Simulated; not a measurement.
**How far is this GaCu3 from the hull?**

Level of theory: DFT PBE, scalar-relativistic, plane waves, PAW. All cells share a 420 eV cutoff and Γ-centred k meshes spaced at most about 0.3 Å⁻¹ (about 0.25 or finer for metals, 2π included). No spin polarisation.

Formation energies are uncorrected and refer to the elements' standard structures at the same level.

Temperature and zero-point effects are left out.

The competitors are the elements and 6 reference phases of this chemical system (from databases or known types: Ga2Cu, Ga3Cu, Ga4Cu9, GaCu2, GaCu3, GaCu4), relaxed at the same level; other known phases may be missing.

The candidate was reached from: Nb3Sn type (Pm-3n).

```cif
data_structure
_symmetry_space_group_name_H-M 'P 1'
_symmetry_Int_Tables_number 1
_cell_length_a 4.6904
_cell_length_b 4.6904
_cell_length_c 4.6904
_cell_angle_alpha 90.000
_cell_angle_beta 90.000
_cell_angle_gamma 90.000
_cell_volume 103.19
loop_
_atom_site_label
_atom_site_type_symbol
_atom_site_fract_x
_atom_site_fract_y
_atom_site_fract_z
_atom_site_occupancy
Ga1 Ga 0.00000 0.00000 0.00000 1
Ga2 Ga 0.50000 0.50000 0.50000 1
Cu1 Cu 0.25000 0.00000 0.50000 1
Cu2 Cu 0.50000 0.75000 0.00000 1
Cu3 Cu 0.75000 0.00000 0.50000 1
Cu4 Cu 0.50000 0.25000 0.00000 1
Cu5 Cu 0.00000 0.50000 0.75000 1
Cu6 Cu 0.00000 0.50000 0.25000 1
```

Problem. Is it stable, and against what?

Solution. Not the lowest form: another structure of the same formula lies lower. Its formation energy is -0.052 eV/atom. The lowest competing phase at this composition is this:

| phase | space group | source | share of atoms | ΔE_f (eV/atom) |
| --- | --- | --- | --- | --- |
| GaCu3 | P6_3/mmc (No. 194) | Materials Project | 1.0000 | -0.096 |

The candidate lies 44 meV/atom above this phase. The candidate matches no cell in the subsets of the Crystallography Open Database and the Materials Project at hand. That margin is within the range where metastable phases are often made. Whether it is a true minimum wasn't tested by phonons. It has the A15 type.
